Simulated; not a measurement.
# AlInSb₂ (ordering on zincblende): G0W0 against its settings

AlInSb₂, ordered on the zincblende lattice (P-4m2) with 4 atoms a cell, relaxed with r2SCAN; one-shot G0W0 without spin-orbit coupling. The calculation is spin-unpolarised, and the structure need not be a phase that has been made.

```
Al Sb In
1.0
     4.49789    0.00000    0.00000
     0.00000    4.49789    0.00000
     0.00000    0.00000    6.35852
Al Sb In
1 2 1
Direct
  0.00000 0.00000 0.00000
  0.00000 0.50000 0.23303
  0.50000 0.00000 0.76697
  0.50000 0.50000 0.50000
```

Gaps are read over the mesh points alone. G0W0 here is at a finite number of bands, screening cutoff and k mesh, not at the basis limit.
```
 start  potentials      frequency model   mesh  empty bands  screening cutoff (eV)  Kohn-Sham gap (eV)  G0W0 gap (eV)       rough cost
r2SCAN         PAW  contour deformation  4×4×2          209                     80                0.95           1.29   3 core-minutes
r2SCAN         PAW  contour deformation  4×4×2          483                    140                0.95           1.26  17 core-minutes
 HSE06         PAW  contour deformation  4×4×2          483                    140                1.19           1.39  30 core-minutes
```

The quasiparticle gap on this mesh is 1.26 eV (direct at Γ), against 0.95 eV from r2SCAN: +0.31 eV. Renormalisation factors Z lie between 0.73 and 0.77.

Raising bands and cutoff together moves the gap by -0.03 eV (80 to 140 eV); the last step is small, which bounds nothing strictly. Starting from HSE06 (1.19 eV against r2SCAN's 0.95 eV) gives 1.39 eV, +0.13 eV from G0W0@r2SCAN at the same screening cutoff. On these meshes the dielectric constant comes out too large, which adds an error that these runs don't bound. r2SCAN runs take a wave cutoff of 500 eV.

With a shallow d shell on the cation, G0W0 converges slowly in bands and cutoff, so these values are in doubt.

Hardware used for the timed runs behind this: 2 threads of Arm Neoverse V1. The hosts were shared with other jobs. The program was a development build.
